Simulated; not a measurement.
Gradients around a point defect in SiC with nitrogen replacing C

Defect: nitrogen replacing C, cell charge +1, 54 atoms; a supercell of SiC (zinc blende type, F-43m) built from an entry of the Crystallography Open Database (COD), with the ions relaxed around the defect (PBE).

Space group F-43m (No. 216); a = 13.0740 Å.

| site | Wyckoff | site symmetry | x | y | z |
| --- | --- | --- | --- | --- | --- |
| Si1 | 16e | .3m | 0.4154 | 0.0846 | 0.4154 |
| Si3 | 24g | 2.mm | 0.7500 | 0.0838 | 0.7500 |
| Si5 | 48h | ..m | 0.7506 | 0.9168 | 0.5832 |
| Si14 | 4d | -43m | 0.7500 | 0.7500 | 0.7500 |
| Si18 | 16e | .3m | 0.0832 | 0.5832 | 0.9168 |
| N | 4a | -43m | 0.5000 | 0.0000 | 0.5000 |
| C29 | 48h | ..m | 0.6660 | 0.9996 | 0.6660 |
| C32 | 16e | .3m | 0.8333 | 0.8333 | 0.6667 |
| C36 | 16e | .3m | 0.1666 | 0.6666 | 0.8334 |
| C42 | 24f | 2.mm | 0.0000 | 0.6666 | 0.0000 |

One atom of each set is listed; the run and its k-mesh use a cell of 54 atoms with edges of 9.24, 9.24, 9.24 Å.

All values are calculated (DFT, PBE, plane waves and PAW (field gradients read without the response of the frozen cores, which leaves them typically 4 to 6 % off), scalar-relativistic, 420 eV cutoff, Γ-centred 3×3×3 k-points, Fermi–Dirac smearing 0.01 eV, cell charge +1), not measured.

Conventions: |V_zz| ≥ |V_yy| ≥ |V_xx|, η = (V_xx − V_yy)/V_zz, C_Q = eQV_zz/h.

Moments used: Q(14N) = 20.44 mb. A dash for C_Q marks nuclei without such a moment.

**Question.** List the sites by distance from the defect with their parameters.

**Answer.** The run is not spin-polarised.

| site | atoms alike | distance (Å) | V_zz (10²¹ V/m²) | η | C_Q (MHz) |
| --- | --- | --- | --- | --- | --- |
| N | 1 | 0.00 | 0.00 | – | 0 |
| Si1 | 4 | 1.92 | 5.55 | 0.00 | – |
| C29 | 12 | 3.07 | 0.39 | 0.33 | – |
| Si5 | 12 | 3.62 | 0.35 | 0.81 | – |
| C42 | 6 | 4.36 | -0.015 | 0.98 | – |
| Si3 | 6 | 4.75 | -0.60 | 0.62 | – |
| C36 | 4 | 5.34 | -0.056 | 0.00 | – |
| Si18 | 4 | 5.66 | 0.10 | 0.00 | – |

The nearest sites are listed, then the nearest (where missing) and the farthest of each element: 8 of 10 sites, with |V_zz| up to 0.062 on the others.

In the pure host every site is cubic and has no gradient, so all of these come from the defect and its images; values under about 0.05 can also be noise of the relaxation.

The impurity has 4 Si at 1.92 Å.

The defect repeats with the cell of 54 atoms, so it feels its images. Si3, C36 and Si18 lie about as near to a second image as to the first, so V_zz and η there (zeros too) aren't those beside a lone defect. The relaxation keeps the site symmetry -43m of the start, so the impurity can't leave its site; a start off the site could end lower. A uniform background compensates the cell's charge.

Timing: the run behind this (54 atoms in its input) needed 27 s (wall time) on 4 threads of Intel Xeon 6975P-C (Granite Rapids), with a peak memory of 2.1 GiB. The command was `dft run input.yaml --threads 4 --pin off --max-ram 8192MiB --backend cpu --events-out ev --progress --plain --runs-dir out`. The machine was shared with other jobs. The program was a development build.
